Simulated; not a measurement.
A plane-wave DFT run (scalar-relativistic PAW potentials unless the input names others): input and command.

```yaml
crystal:
  lattice:
    - [-2.59120751, -2.59021434, 2.59021434]
    - [-2.59120751, 2.59021434, -2.59021434]
    - [2.59120751, -2.59021434, -2.59021434]
  atoms:
    - { symbol: In, position: [0.5, 0.5, 0.5] }
    - { symbol: Al, position: [0.0, 0.5, 0.5] }
    - { symbol: Al, position: [0.5, 0.0, 0.5] }
    - { symbol: In, position: [0.0, 0.0, 0.5] }
    - { symbol: In, position: [0.5, 0.5, 0.0] }
    - { symbol: In, position: [0.0, 0.5, 0.0] }
    - { symbol: In, position: [0.5, 0.0, 0.0] }
    - { symbol: In, position: [0.0, 0.0, 0.0] }
basis:
  ecutwfc: 420
kpoints:
  mp_grid: { grid: [8, 8, 8] }
hamiltonian:
  xc: pbe
scf:
  occupations: { method: gaussian, width: 0.1 }
  max_iter: 50
output:
  forces: true
  eigenvalues: true
  stress: true
```

```bash
dft run input.yaml --threads 1 --pin off --max-ram 2560MiB --backend cpu --events-out ev --progress --plain --runs-dir out
```

Abridged log:
```
Basis set: ecut = 420 eV, 1409 PW (Γ), exchange–correlation on 60×60×60 points (8 copies of the dense FFT grid, shifted against one another)
Bands: 51, of which v1, the nominal top of the filled ones, is band 42 counted from 1 (41 counted from 0)
Symmetry: 32 space group operations
k-points: 59 of 512
SCF iter   1: F=—  HF=-34575.060773 eV  |F-HF|=—  |Δ(HF+E_count)|=         —  Δρ=3.40e-2  dr2=4.84e-1  ethr=1.77e-3  ⟨swp⟩=24.3  Hψ=28174  notcnv=0  defer=15
SCF iter   2: F=—  HF=-34574.928628 eV  |F-HF|=—  |Δ(HF+E_count)|=   1.32e-1  Δρ=2.23e-2  dr2=1.87e-1  ethr=5.76e-4  ⟨swp⟩=4.9  Hψ=6372  notcnv=0  defer=152
SCF iter   3: F=—  HF=-34574.860529 eV  |F-HF|=—  |Δ(HF+E_count)|=   6.81e-2  Δρ=3.32e-3  dr2=6.23e-3  ethr=2.23e-4  ⟨swp⟩=4.5  Hψ=5600  notcnv=0  defer=153
SCF iter   4: F=—  HF=-34574.859769 eV  |F-HF|=—  |Δ(HF+E_count)|=   7.60e-4  Δρ=1.17e-3  dr2=8.30e-4  ethr=7.42e-6  ⟨swp⟩=4.7  Hψ=6613  notcnv=0  defer=152
SCF iter   5: F=—  HF=-34574.859569 eV  |F-HF|=—  |Δ(HF+E_count)|=   2.00e-4  Δρ=1.68e-4  dr2=2.30e-5  ethr=9.88e-7  ⟨swp⟩=4.7  Hψ=6009  notcnv=0  defer=152
SCF iter   6: F=—  HF=-34574.859599 eV  |F-HF|=—  |Δ(HF+E_count)|=   3.01e-5  Δρ=4.55e-5  dr2=1.20e-6  ethr=2.74e-8  ⟨swp⟩=7.6  Hψ=9105  notcnv=3  defer=156
SCF iter   7: F=—  HF=-34574.859631 eV  |F-HF|=—  |Δ(HF+E_count)|=   3.16e-5  Δρ=1.41e-5  dr2=1.24e-7  ethr=1.19e-10  ⟨swp⟩=41.4  Hψ=38265  notcnv=0
SCF iter   8: F=-34574.859631 eV  HF=-34574.859631 eV  |F-HF|=9.31e-10  |Δ(HF+E_count)|=   5.46e-8  Δρ=1.29e-6  dr2=1.22e-9  ethr=1.19e-10  ⟨swp⟩=10.6  Hψ=16163  notcnv=0
SCF 1 converged in 8 iterations: F = -34574.859631 eV  dr2 = 1.22e-9
SCF converged after 8 iterations
Free energy (F): -34574.859631 eV
Harris-Foulkes:  -34574.859631 eV  (|F-HF|=9.31e-10)
Internal energy: -34574.846410 eV  (E = F + TS)
E sigma→0 (E₀):  -34574.853020 eV
Entropy (-TS):   -0.013221 eV (-1.653 meV/atom)
Fermi energy:    34.192390 eV
--- Forces (eV/Å), atoms counted from 1 ---
  atom   1  In     0.00000000     0.00000000     0.00000000
  atom   2  Al     0.00000000     0.00000000     0.00000000
  atom   3  Al     0.00000000     0.00000000     0.00000000
  atom   4  In     0.00000000     0.00000000     0.00000000
  atom   5  In     0.00000000     0.00000000     0.00000000
  atom   6  In     0.00000000     0.00000000     0.00000000
  atom   7  In     0.00000000     0.00000000     0.00000000
  atom   8  In     0.00000000     0.00000000     0.00000000
--- Stress (GPa, compression-positive) ---
      573.291030       0.000000       0.000000
        0.000000     575.047783       0.000000
        0.000000       0.000000     575.047783
  P = ⅓ Tr σ = 574.4622 GPa (5744.622 kbar)
```

Problem. The run was meant for a cell not far from equilibrium. What is wrong with this input?

Solution. The fault is a lattice far too small (lattice vectors times 0.700). Setting it back cures it. The run converged all the same, with an energy at zero smearing 10.8 eV/atom above the reference's, pressure 574.46 GPa, largest force 0.000 eV/Å, no gap on the mesh, so convergence alone doesn't show that an input is right. A reference run of the cell with lattice vectors -3.7017 -3.7003 3.7003; -3.7017 3.7003 -3.7003; 3.7017 -3.7003 -3.7003 Å and the atoms in their places converged, and the end of its own relaxation has pressure -0.05 GPa, largest force 0.000 eV/Å, no gap on the mesh.

The run took 20 s on 1 thread of AMD EPYC 7R43 64-Core Processor (Zen 3), with other jobs on the host, peak memory 0.47 GiB.